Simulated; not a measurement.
A relaxed structure of HgS. Method: PBEsol (plane waves to 420 eV, PAW, scalar-relativistic).

```xyz
2
Lattice="-1.9285 1.9285 2.7255 1.9285 -1.9285 2.7255 1.9285 1.9285 -2.7255" Properties=species:S:1:pos:R:3 pbc="T T T"
Hg     0.0000     0.0000     0.0000
S      0.0000     0.0000     2.7255
```

### Question
Find the space group and the Wyckoff positions (tolerance 0.01 Å).

### Answer
Space group Fm-3m (No. 225); a = b = c = 5.4535 Å, α = β = γ = 90.00°

```
atom  site  symmetry       x       y       z
----  ----  --------  ------  ------  ------
Hg      4a      m-3m  0.0000  0.0000  0.0000
S       4b      m-3m  0.5000  0.5000  0.5000
```

This is the rock salt type.

### Question
Give the shortest distances between elements (the closest pairs, up to four, under 3.6 Å).

### Answer
Hg–S 2.73 Å.

Volume per atom: 20.27 Å³
Band gap: zero (metallic)
Density of states at the Fermi level: about 0.51 states/eV/atom (0.05 eV Fermi–Dirac broadening, 17×17×17 k-mesh)

No spin polarisation in the result.

The run could not lose the symmetry of its start.

The relaxed structure has the type that HgS is known to take under pressure; here it was relaxed at zero pressure, from a generated start.
